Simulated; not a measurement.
hypothetical Ta₂N (anti-CdI2 type)

```xyz
3
Lattice="3.0749 0.0000 0.0000 -1.5375 2.6630 0.0000 0.0000 0.0000 4.8509" Properties=species:S:1:pos:R:3 pbc="T T T"
N      0.0000     0.0000     0.0000
Ta     0.0000     1.7753     1.2426
Ta     1.5375     0.8877     3.6083
```

The volume is varied about the relaxed value V₀ at fixed cell shape. The atoms relax within the cell's symmetry.

Level of theory: PBE-D3(BJ) (plane waves to 420 eV, PAW, scalar-relativistic). k mesh 17×17×10 (Γ-centred), Fermi-Dirac smearing 0.05 eV. E stands for the smeared free energy. Spin-orbit coupling is left out, though Ta is heavy. Ta2N is run without spin polarisation. Ta2N was placed on the CdI2 prototype; in this space group it isn't among the measured cells at hand, so it is a hypothetical phase, unless it forms under other conditions. Ta2N was relaxed with its symmetry unable to fall. ΔE is measured from the relaxed starting cell.

```tsv
V/V₀	ΔE (kJ/mol of atoms)
0.900	?
0.920	8.5
0.940	4.6
0.960	2.0
0.980	0.5
1.000	0.0
1.020	0.4
1.040	?
1.060	3.7
1.080	6.4
1.100	9.6
```

Q: What belongs in the gaps?

A: 
- 0.900, ΔE (kJ/mol of atoms): 13.9
- 1.040, ΔE (kJ/mol of atoms): 1.7

(Under strain, the slope of the energy per volume gives the stress and its curvature an elastic modulus.)
